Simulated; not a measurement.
S (atom) over the lowest of the grid places tried on the rigid (100) face of YbSe, space group Fm-3m (No. 225) (last atom):

```
CELL_PARAMETERS angstrom
4.14082 0.00000 0.00000
0.00000 4.14082 0.00000
0.00000 0.00000 24.85600
ATOMIC_POSITIONS crystal
Yb 0.00000 0.00000 0.34197
Se 0.50000 0.50000 0.34197
Yb 0.50000 0.50000 0.46043
Se 0.00000 0.00000 0.45809
Yb 0.00000 0.00000 0.57275
Se 0.50000 0.50000 0.58053
S 0.75000 0.75000 0.65527
```

Computed with an electronic-structure code, DFT PBE, scalar-relativistic, plane waves, PAW. Plane waves to 420 eV, a k mesh through Γ of 7×7×1 on the computed 7-atom cell and Gaussian smearing (0.10 eV); no spin polarisation. The cell repeats along c with a dipole correction in the vacuum.

| height over the highest slab atom (Å) | E − E_min (eV) | F_z (eV/Å) |
| --- | --- | --- |
| 1.31 | 2.490 | 11.02 |
| 1.56 | 0.600 | 4.54 |
| 1.86 | 0.000 | 0.00 |
| 2.16 | 0.342 | -1.90 |
| 2.56 | 1.133 | -1.56 |
| 3.06 | ? | ? |
| 3.86 | 2.110 | -0.37 |

Q: Fill in the missing row.

A: At 3.06 Å: 1.687 eV and -0.75 eV/Å.

The slab stays rigid and the adatom is held in the plane, where a sideways force can remain, so the lowest energy shown is no adsorption minimum.

Without spin polarisation the far tail lies too high for an open-shell atom.

Spin-orbit coupling is left out, which matters for the bands of heavy elements. Without a Hubbard U the f levels lie too near the Fermi level, so gaps, band edges and the localisation of f electrons are unreliable.

Wall time of the runs, where recorded: PBE cell relaxation (2 atoms), 5.4 s; PBE single point (7 runs, 7 atoms), 19 s to 3 min each; PBE relaxation (7 atoms), 1.8 min. They ran on 4 threads of Arm Neoverse V2. The times give a sense of scale, and aren't a controlled comparison. The hosts were shared with other jobs. The program was a development build.
